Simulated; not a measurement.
Phonons of a relaxed structure of Li by density-functional perturbation theory (low response-accuracy setting, no LO–TO term) at Γ and zone-boundary points with q components 0 or ½ of the primitive reciprocal vectors. These are PBEsol (plane waves to 420 eV, PAW, scalar-relativistic) values and carry that method's errors. Γ-centred k-mesh 20×20×20, Fermi–Dirac smearing 0.05 eV. The values are rounded to 5 cm⁻¹; in metals and narrow-gap cells they move by 10 % and more with mesh and smearing.

```
CELL_PARAMETERS angstrom
     -1.71623     1.71623     1.71930
      1.71623    -1.71623     1.71930
      1.71623     1.71623    -1.71930
ATOMIC_POSITIONS crystal
  Li 0.00000 0.00000 0.00000
```

Space group Im-3m (No. 229) within 0.01 Å, bcc (W type). The relaxed cell is very slightly tetragonal. With the rounding, this splits modes that are equal in exact bcc: the three at (½, ½, ½), and those at (½, 0, 0) from those at (½, ½, 0).

Problem. Are there soft modes? Where, and how strong?

Solution. No instability shows at these points (nothing beyond 15i cm⁻¹, the threshold used here). Other wavevectors were not sampled, so this does not prove stability.

Problem. Give the phonon wavenumbers.

Solution. 
```csv
q,wavenumbers (cm⁻¹; i marks imaginary)
Γ,0 (×3)
"(½, 0, 0)","50, 185, 325"
"(½, ½, 0)","50, 190, 325"
"(½, ½, ½)","330 (×2), 335"
```

No spin polarisation in the result.
